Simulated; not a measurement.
## Screening candidate structures of TmMg

Theory: DFT PBE, scalar-relativistic, plane waves, PAW, and for the lanthanide a 4f-in-core norm-conserving potential. Each cell gets a short relaxation within its symmetry: 690 eV, a coarse mesh through Γ, smearing of 0.2 eV, at most 16 steps to 0.08 eV/Å and 0.8 GPa. No spin polarisation. Energies are free energies per atom, good to about 0.1 eV/atom between metallic cells, end volumes are rough, and groups of ends are read at 0.1 Å.

The candidates are structure types from databases with the species swapped and random cells on Wyckoff sites, with guessed sizes.

```tsv
#	made from	sites	V start (Å³/atom)
1	CeMg cell (P-3m1)	Tm 2d; Mg 2d	21.1
2	NiAs cell (P6_3/mmc)	Tm 2a; Mg 2c	17.0
3	TiCu cell (P4/mmm)	Tm 1d; Mg 1a	21.3
4	random sites (P4mm)	Tm 1b; Mg 1b	25.0
5	random sites (Cmmm)	Tm 2a; Mg 2b	23.5
6	CuBr cell (I-4m2)	Tm 2a; Mg 2c	19.6
7	MgZr cell (P-6m2)	Tm 1f; Mg 1a	27.0
8	ZrAs cell (P6_3/mmc)	Tm 4f; Mg 2a, 2d	20.2
9	random sites (P6_3/mmc)	Tm 2d; Mg 2a	22.2
10	MgIn cell (P4/mmm)	Tm 1a; Mg 1d	22.2
11	TcRu cell (P-6m2)	Tm 1b; Mg 1e	18.5
12	LuRu cell (Pm-3m)	Tm 1a; Mg 1b	20.4
13	random sites (P6mm)	Tm 1a; Mg 1a	20.8
14	ZnAg cell (Cmmm)	Tm 2a; Mg 2c	18.4
15	InBi cell (F-43m)	Tm 4d; Mg 4a	27.3
16	random sites (Cmmm)	Tm 2c; Mg 2d	25.0
17	random sites (R-3m)	Tm 3a; Mg 3b	21.0
18	random sites (P6/mmm)	Tm 1b; Mg 1a	25.0
19	random sites (Pm-3m)	Tm 3c; Mg 3d	20.9
20	random sites (P-6m2)	Tm 1e; Mg 1d	21.3
21	PrCd cell (Pm-3m)	Tm 1b; Mg 1a	21.2
22	LuN cell (Fm-3m)	Tm 4a; Mg 4b	16.6
23	random sites (I-4m2)	Tm 2d; Mg 2b	20.8
24	HoBi cell (Fm-3m)	Tm 4b; Mg 4a	22.1
25	random sites (Cmmm)	Tm 2b; Mg 2d	23.4
26	random sites (I4/mmm)	Tm 2b; Mg 2a	23.7
27	random sites (P6/mmm)	Tm 1a; Mg 1b	21.8
28	random sites (Fd-3m)	Tm 8a; Mg 8b	21.1
```

Task: Rank the ends, and say which starts fall together.

Result: The lowest end has space group Pm-3m (No. 221) and 26.0 Å³/atom; candidates 3, 10, 12, 21 and 25 all fall into it. The lowest start before relaxing, candidate 10, is one of them. 

```csv
#,E start (eV/atom),E end (eV/atom),end group,V end (Å³/atom),finished,same end as
21,0.18,0.00,Pm-3m,26.0,yes,-
12,0.25,0.00,Pm-3m,26.1,yes,21
10,0.17,0.00,Pm-3m,26.3,yes,21
3,0.18,0.00,Pm-3m,26.0,yes,21
25,0.32,0.00,Pm-3m,26.0,yes,21
14,0.70,0.02,P4/mmm,26.0,stopped early,-
9,0.68,0.10,P6_3/mmc,27.3,yes,-
1,0.41,0.10,P-3m1,26.8,yes,-
17,0.73,0.11,R-3m,27.5,yes,-
28,0.34,0.14,Fd-3m,26.4,yes,-
7,0.18,0.15,P-6m2,27.0,yes,-
11,0.71,0.15,P-6m2,26.8,yes,7
8,1.22,0.16,P6_3/mmc,26.5,stopped early,-
20,1.19,0.32,P-6m2,26.9,stopped early,-
2,2.15,0.44,P6_3/mmc,27.5,stopped early,-
13,0.95,0.46,P6/mmm,28.3,yes,-
27,0.69,0.46,P6/mmm,28.3,yes,13
18,0.83,0.46,P6/mmm,28.2,yes,13
22,1.96,0.51,Fm-3m,29.1,yes,-
24,0.80,0.51,Fm-3m,29.0,yes,22
26,1.22,0.51,Fm-3m,29.0,yes,22
16,1.31,0.65,P4/mmm,29.6,yes,-
5,0.98,0.65,P4/mmm,29.7,yes,16
4,2.87,0.70,P4/mmm,30.5,yes,-
19,1.95,0.93,Pm-3m,35.3,yes,-
6,3.30,0.93,I-4m2,24.7,stopped early,-
23,2.99,1.10,I-4m2,27.2,stopped early,-
15,1.94,1.35,F-43m,42.2,yes,-
```

Energies count from the lowest end; groups are read at 0.1 Å. Cells stopped early, at the step cap or the time limit, are upper bounds. Ends are matched loosely, so a merged end can be a slightly distorted copy, and ends listed apart can be strained forms of one structure.

The runs shown took about 16 CPU minutes on Arm Neoverse V2, a shared host. Some structure types and database cells were kept out of the candidates from the start, so a known form may be missing.

The lanthanide is trivalent by construction, without f bands, f moments or other valences.
